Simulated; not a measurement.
Given:

GePt (CsCl type, Pm-3m), a = b = c = 3.142 Å, α = β = γ = 90.00°.

This is the PBEsol-relaxed structure.

### Question
All from PBEsol (plane waves, PAW), unless another level is named. Predict the highest zone-centre frequency.

### Answer
11.0 meV.

### Question
What about the Hill bulk and shear moduli?

### Answer
166 and 14.5 GPa.

A made-up cell: these elements were put on the sites of a structure type; neither database checked (COD, Materials Project) lists it. COD files the formula under space group No. 62, so this cell is another polymorph or a model. Its standing as an ambient phase is unchecked. Symmetry was held in the PBEsol relaxation; of distortions, only those at the zone centre were tested. No spin polarisation was allowed. As this level gives no gap, shear constants depend on the k-mesh and smearing (Fermi–Dirac, 0.1 eV here). Spin–orbit coupling is left out wherever it is not named.

Potentials: the earlier of the program's two PAW sets. The files were generated under PBE; for other functionals the program regenerates the frozen cores, and for LDA and PBEsol the local potential too.
